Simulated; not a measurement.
An input:

Input:
```yaml
crystal:
  lattice:
    - [12.016441767, 0.0, 0.0]
    - [0.0, 4.2061398906, 0.0]
    - [0.0, 0.0, 4.3510359587]
  atoms:
    - { symbol: Pb, position: [0.872214853, 0.25, 0.1814536445] }
    - { symbol: Pb, position: [0.127785147, 0.75, 0.8185463555] }
    - { symbol: Pb, position: [0.627785147, 0.75, 0.6814536445] }
    - { symbol: Pb, position: [0.372214853, 0.25, 0.3185463555] }
    - { symbol: S, position: [0.644310173, 0.25, 0.1063699435] }
    - { symbol: S, position: [0.355689827, 0.75, 0.8936300565] }
    - { symbol: S, position: [0.855689827, 0.75, 0.6063699435] }
    - { symbol: S, position: [0.144310173, 0.25, 0.3936300565] }
kpoints:
  mp_grid: { grid: [3, 7, 7] }
  band_path:
    path:
      - [[0.0, 0.0, 0.0], [0.5, 0.0, 0.0], [0.5, 0.5, 0.0], [0.0, 0.5, 0.0], [0.0, 0.0, 0.0], [0.0, 0.0, 0.5], [0.5, 0.0, 0.5], [0.5, 0.5, 0.5], [0.0, 0.5, 0.5], [0.0, 0.0, 0.5]]  # Γ-X-S-Y-Γ-Z-U-R-T-Z
      - [[0.5, 0.0, 0.0], [0.5, 0.0, 0.5]]  # X-U
      - [[0.0, 0.5, 0.0], [0.0, 0.5, 0.5]]  # Y-T
      - [[0.5, 0.5, 0.0], [0.5, 0.5, 0.5]]  # S-R
      - [VBM, CBM]
    npoints: 9
hamiltonian:
  xc: r2scan
  dispersion: d4
  pseudopotentials: { kind: paw }
scf:
  n_extra_bands: 16
  convergence: { dr2_threshold: 0.0000000001 }
  occupations: { method: fixed }
checkpoint: { write: static.run }
output:
  forces: true
  stress: true
  eigenvalues: true
  cutoff_correction: 700 eV
  dos:
    e_range: [-15.0, 12.0]
    de: 0.05
    nscf_kmesh: { grid: [4, 10, 10] }
    projected: { site_lists: { cell: [Pb, S] } }
```

Task: How many symmetry operations and irreducible k-points will the run report?

Result: 8 operations, 32 of 147 k-points.

Task: With a cutoff of 500 eV, how many plane waves at Γ?

Result: 5575.

It took about 4 core-minutes (a rough figure) on shared server cores.

Space group Pnma. The first step of the workflow began from a Materials Project structure, measured or hypothetical; the Crystallography Open Database copy checked does not list it. It is not the phase usual at ambient conditions (space group No. 225). Symmetry was held in the r²SCAN+D4 relaxation; whether a distortion lowers the energy is not shown. Spin–orbit coupling is left out wherever it is not named.

Potentials: the later of the program's two PAW sets.

The program is a plane-wave DFT code.
